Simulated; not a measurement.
Crystals of one structure type (CsCl type), relaxed and computed with an electronic-structure code at the PBE level (PAW).

| crystal | a (Å) | ΔH_f (eV/atom) | B₀ by P(V) fit (GPa) | spin order and moments (μB) |
|---|---|---|---|---|
| SiGe | 3.242 | 0.51 | 73.1 | not spin-polarised |
| NiGe | 2.977 | -0.06 | 132 | moments vanished |
| GeRh | 3.076 | -0.29 | 173 | not spin-polarised |
| GePd | 3.175 | -0.25 | 117 | not spin-polarised |
| SnGe | 3.611 | 0.22 | 54.8 | not spin-polarised |
| HfGe | 3.352 | -0.26 | 116 | not spin-polarised |
| GeW | [?] | [?] | [?] | not spin-polarised |
| GePt | 3.189 | -0.12 | 145 | not spin-polarised |

### Question
Fill in the missing entries.

### Answer

- GeW, a (Å): 3.136
- GeW, ΔH_f (eV/atom): 0.41
- GeW, B₀ by P(V) fit (GPa): 208

Constructed cells (a structure type filled with these elements, in neither database checked): SiGe, CsCl type; NiGe, CsCl type; GeRh, CsCl type; GePd, CsCl type; SnGe, CsCl type; HfGe, CsCl type; GeW, CsCl type; GePt, CsCl type. Began spin-polarised and lost the moments: NiGe, CsCl type. Unstable at this level: SiGe, CsCl type. All cells were relaxed under the symmetry of their starts (and spin orders); stability against distortions was not tested throughout. Rows with no word on spin ran without spin polarisation. Spin–orbit coupling is left out wherever it is not named.

Potentials: the later of the program's two PAW sets.

Formation energies count from the lowest solids of the elements computed at the same level, not from gases.
